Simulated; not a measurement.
Relaxed RuP$_{2}$ (space group Pnnm):

```
CELL_PARAMETERS angstrom
     10.15369     0.00000     0.00000
      5.07684     5.83876     0.00000
      0.00000     0.00000     2.85013
ATOMIC_POSITIONS crystal
  P  0.73270 0.87187 0.50000
  P  0.23270 0.87187 0.50000
  P  0.26730 0.12813 0.50000
  P  0.76730 0.12813 0.50000
  P  0.10457 0.62813 0.00000
  P  0.60457 0.62813 0.00000
  P  0.89543 0.37187 0.00000
  P  0.39543 0.37187 0.00000
  Ru 0.00000 0.50000 0.50000
  Ru 0.50000 0.50000 0.50000
  Ru 0.00000 0.00000 0.00000
  Ru 0.50000 0.00000 0.00000
```

A phonon eigenvector at S = (0.5, 0.5, 0.0) is frozen into this cell: atom i moves by Q times the vector below, so Q is the largest atomic displacement, in Å. The cell is held. It is one choice among 2 degenerate patterns. (q is in reciprocal vectors of the primitive cell; the cell shown is doubled to hold the pattern.)

| atom | x | y | z |
|---|---|---|---|
| P1 | -0.153 | -0.139 | 0.000 |
| P2 | 0.153 | 0.139 | 0.000 |
| P3 | 0.153 | 0.139 | 0.000 |
| P4 | -0.153 | -0.139 | 0.000 |
| P5 | -0.734 | -0.680 | 0.000 |
| P6 | 0.734 | 0.680 | 0.000 |
| P7 | 0.734 | 0.680 | 0.000 |
| P8 | -0.734 | -0.680 | 0.000 |

Atoms not listed stay in place.

Method: LDA (plane waves to 420 eV, PAW, scalar-relativistic). k mesh 6×6×12 (Γ-centred), Fermi-Dirac smearing 0.05 eV. Compression counts positive. As the smearing reaches across the gap at some points, energies and forces of such displacements shift with the k mesh and the smearing. RuP2 is run without spin polarisation. RuP2 was relaxed with its symmetry unable to fall.

```json
[
 {"Q (Å)": "-0.280", "−dE/dQ from forces (eV/Å)": "29.910", "P (GPa)": "___"},
 {"Q (Å)": "-0.233", "−dE/dQ from forces (eV/Å)": "24.587", "P (GPa)": "7.0"},
 {"Q (Å)": "-0.187", "−dE/dQ from forces (eV/Å)": "19.404", "P (GPa)": "4.5"},
 {"Q (Å)": "-0.140", "−dE/dQ from forces (eV/Å)": "14.371", "P (GPa)": "2.5"},
 {"Q (Å)": "-0.093", "−dE/dQ from forces (eV/Å)": "9.487", "P (GPa)": "1.1"},
 {"Q (Å)": "-0.047", "−dE/dQ from forces (eV/Å)": "4.715", "P (GPa)": "0.3"},
 {"Q (Å)": "0.000", "−dE/dQ from forces (eV/Å)": "0.000", "P (GPa)": "0.0"},
 {"Q (Å)": "0.047", "−dE/dQ from forces (eV/Å)": "-4.715", "P (GPa)": "0.3"},
 {"Q (Å)": "0.093", "−dE/dQ from forces (eV/Å)": "-9.487", "P (GPa)": "1.1"},
 {"Q (Å)": "0.140", "−dE/dQ from forces (eV/Å)": "-14.371", "P (GPa)": "2.5"},
 {"Q (Å)": "0.187", "−dE/dQ from forces (eV/Å)": "-19.404", "P (GPa)": "4.5"},
 {"Q (Å)": "0.233", "−dE/dQ from forces (eV/Å)": "-24.587", "P (GPa)": "7.0"},
 {"Q (Å)": "0.280", "−dE/dQ from forces (eV/Å)": "-29.910", "P (GPa)": "___"}
]
```

Task: Complete the blanks.

Result: 
- -0.280, P (GPa): 10.0
- 0.280, P (GPa): 10.0

(A displaced cell: forces are minus the slopes of the energy, force constants its curvatures, and phonons follow from these.)
